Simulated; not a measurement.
Au2Ir:
```
Au2Ir
1.0
    4.57092     0.00000     0.00000
   -2.28546     3.95853     0.00000
    0.00000     0.00000    26.00000
Au Ir
2 1
Direct
  0.33333   0.66667   0.50000
  0.66667   0.33333   0.50000
  0.00000   0.00000   0.50000
```
The layer is periodic in x and y and isolated along z.

Relaxed with r²SCAN+D4. Special points in fractions of this cell's reciprocal vectors: Γ (0.000, 0.000, 0.000); M (0.500, 0.000, 0.000); K (0.333, 0.333, 0.000).

Task: List the band energies nearest the Fermi level at these points for DFT-r²SCAN+D4 with PAW potentials.

Result: In eV from the Fermi level; about four levels below and three above (degenerate sets whole), none deeper than 8.9 eV; … stands for higher levels left out; points with the same levels are listed once.

```tsv
k	below	above
Γ	-2.59 -2.59 -2.59 -0.02 -0.01 -0.01	1.46 6.00 …
M	-1.57 -0.76 -0.18 -0.07	0.33 0.81 2.48
K	-1.73 -0.28 -0.28 -0.21	0.10 0.10 …
```

Space group P6/mmm. The layer was typed in or built on a layer type; whether it exists free-standing was not checked. It is flat by the symmetry kept. Symmetry was held in the r²SCAN+D4 relaxation; whether a distortion lowers the energy is not shown. No spin polarisation was allowed. The pairwise dispersion correction was not fitted to metals. Spin–orbit coupling is left out wherever it is not named.

Potentials: the later of the program's two PAW sets.
